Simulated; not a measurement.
An input:

Input:
```yaml
crystal:
  lattice:
    - [2.925666177, 0.0, 0.0]
    - [-1.4628330885, 2.5337012323, 0.0]
    - [0.0, 0.0, 10.3454178667]
  atoms:
    - { symbol: B, position: [0.6666666667, 0.3333333333, 0.75] }
    - { symbol: B, position: [0.3333333333, 0.6666666667, 0.25] }
    - { symbol: Pt, position: [0.6666666667, 0.3333333333, 0.3838409188] }
    - { symbol: Pt, position: [0.3333333333, 0.6666666667, 0.6161590812] }
    - { symbol: Pt, position: [0.3333333333, 0.6666666667, 0.8838409188] }
    - { symbol: Pt, position: [0.6666666667, 0.3333333333, 0.1161590812] }
kpoints:
  mp_grid: { grid: [16, 16, 4] }
hamiltonian:
  xc: r2scan
  pseudopotentials: { kind: paw }
scf:
  occupations: { method: gaussian, width: 0.05 }
relax:
  f_tol: 0.01
  max_steps: 60
  cell: { stress_tol: 0.015 }
output: { eigenvalues: true }
```

**Question.** How many symmetry operations and irreducible k-points will the run report?

**Answer.** 24 operations, 90 of 1024 k-points.

**Question.** With a cutoff of 500 eV, how many plane waves at Γ?

**Answer.** 1981.

It took about 2.5 core-minutes (a rough figure) on shared server cores.

Space group P6_3/mmc. The workflow started from a Materials Project entry (that database holds measured and hypothetical structures alike); the Crystallography Open Database copy checked does not list it. Its standing as an ambient phase is unchecked. The r²SCAN relaxation kept the symmetry of its start; whether a distortion lowers the energy is not shown. No spin polarisation was allowed. Scalar-relativistic: spin–orbit coupling is off unless named, which matters more the heavier the elements.

Potentials: the later of the program's two PAW sets.

The program is a plane-wave DFT code.
